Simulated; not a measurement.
SiBi2O5 in space group Cmc2_1 (No. 36; Pearson symbol oS32) at seven volumes, DFT-PBEsol with PAW potentials, shape and atoms relaxed at each. One row is withheld.

| V (Å³/atom) | P (GPa) | gap on the k-mesh (eV) |
|---|---|---|
| 12.596 | 10.64 | 2.67 |
| 13.012 | 6.11 | 2.69 |
| 13.427 | 2.60 | 2.69 |
| 13.842 | 0.00 | 2.70 |
| 14.257 | ? | ? |
| 14.673 | -3.28 | 2.69 |
| 15.088 | -4.26 | 2.69 |

Question: Fit the shown pressures and predict the withheld one.

Answer: P = (3/2)B₀(x^(7/2) − x^(5/2))[1 + (3/4)(B′ − 4)(x − 1)] with x = (V₀/V)^(2/3). Least squares on the six rows gives V₀ = 13.844 Å³/atom, B₀ = 74.6 GPa, B′ = 9.13. At V = 14.257, x = 0.9806 and P = -1.91 GPa. The run itself gave -1.89 GPa.

Question: Do the same for the gap.

Answer: A parabola in y = ln(V/V₀) gives E_g = 2.70 + (0.1)y + (-2)y² eV; at y = 0.0294 that is 2.70 eV. The run gave 2.70 eV.

The workflow started from a Materials Project entry (that database holds measured and hypothetical structures alike); the Crystallography Open Database copy checked does not list it. Its standing as an ambient phase is unchecked. Symmetry was held in the PBEsol relaxation; of distortions, only those at the zone centre were tested. Scalar-relativistic: spin–orbit coupling is off unless named, which matters more the heavier the elements.

Potentials: the later of the program's two PAW sets.
